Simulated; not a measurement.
CoSi:
```cif
data_Co4Si4
_chemical_formula_sum 'Co4 Si4'
_space_group_name_H-M_alt 'P 1'
_space_group_IT_number 1
_cell_length_a 4.38594
_cell_length_b 4.38594
_cell_length_c 4.38594
_cell_angle_alpha 90.000
_cell_angle_beta 90.000
_cell_angle_gamma 90.000
loop_
_space_group_symop_operation_xyz
  'x, y, z'
loop_
_atom_site_label
_atom_site_type_symbol
_atom_site_fract_x
_atom_site_fract_y
_atom_site_fract_z
_atom_site_occupancy
Co1 Co 0.85435 0.64565 0.35435 1
Co2 Co 0.64565 0.35435 0.85435 1
Co3 Co 0.35435 0.85435 0.64565 1
Co4 Co 0.14565 0.14565 0.14565 1
Si1 Si 0.15672 0.34328 0.65672 1
Si2 Si 0.34328 0.65672 0.15672 1
Si3 Si 0.65672 0.15672 0.34328 1
Si4 Si 0.84328 0.84328 0.84328 1
```

Relaxed with PBEsol.

### Question
Decompose the optical modes at the zone centre into irreducible representations, and say which are infrared and Raman allowed.

### Answer
Point group 23: Γ_opt = 2A + 2E + 5T. Infrared: T. Raman: A, E, T.

### Question
Assign frequencies (DFPT, plane-wave PAW PBEsol).

### Answer
A 200, E 218, T 234, T 256, T 323, E 326, T 367, A 374, T 437 cm⁻¹.

Space group P2_13. The PBEsol relaxation kept the symmetry of its start. The run is not spin-polarised. As this level gives no gap, phonon frequencies hold no LO–TO term and depend on the k-mesh and smearing (Fermi–Dirac, 0.1 eV here).

Potentials: the earlier of the program's two PAW sets. The files were generated under PBE; for other functionals the program regenerates the frozen cores, and for LDA and PBEsol the local potential too.
